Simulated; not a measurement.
## From formation energies to a reaction energy: BiBrF3

Method: DFT PBE, scalar-relativistic, plane waves, PAW. All cells share a 420 eV cutoff and Γ-centred k meshes spaced at most about 0.3 Å⁻¹ (about 0.25 or finer for metals, 2π included). No spin polarisation.

The zero of energy is the elements' standard structures at the same level (F₂ as a molecule); no fitted shifts are applied. The references include crystalline Br.

All energies are static (0 K, no zero-point motion). Weakly bound directions are ill-defined at this level, which has no dispersion term (BiBrF3 R3m). These runs have no spin–orbit coupling, which can matter for Bi. In BiBrF3 R3m an odd number of electrons in the primitive cell allows no gap without spin; a larger cell or a magnetic state could open one. A magnetic state wasn't ruled out in cells without spin, among them BiBrF3 R3m. The reference form of Br is held partly by dispersion forces, which this level lacks.

A trial structure of BiBrF3 (reached from: CsIO3 type (R3m); relaxed: space group R3m (No. 160), a = 6.765 Å, c = 8.974 Å) has a formation energy of -1.487 eV/atom. At its composition the lowest mixture among the elements and 6 reference phases computed alike (known compounds that weren't computed, and may change it: Bi6Br7) consists of these:

```csv
phase,source,ΔE_f (eV/atom)
Br2 (solid),element,0.000
BiF3 (Pnma),COD,-2.420
```

Problem. Write the balanced decomposition and find its energy per atom, per formula unit and per mole of formula units.

Solution. Balancing Bi, Br and F gives 2 BiBrF3 → Br2 + 2 BiF3. The left side holds 10 atoms, and the products take 2/10 (Br2) and 8/10 (BiF3) of them. The mixture therefore lies at 2/10 × (0.000) + 8/10 × (-2.420) = -1.936 eV/atom. The reaction energy is -1.936 − (-1.487) = -0.449 eV/atom. Times 5 atoms that is -2.245 eV per BiBrF3, and times 96.485 it is -217 kJ per mole of BiBrF3. Decomposition is downhill, so the trial structure is unstable against this mixture.
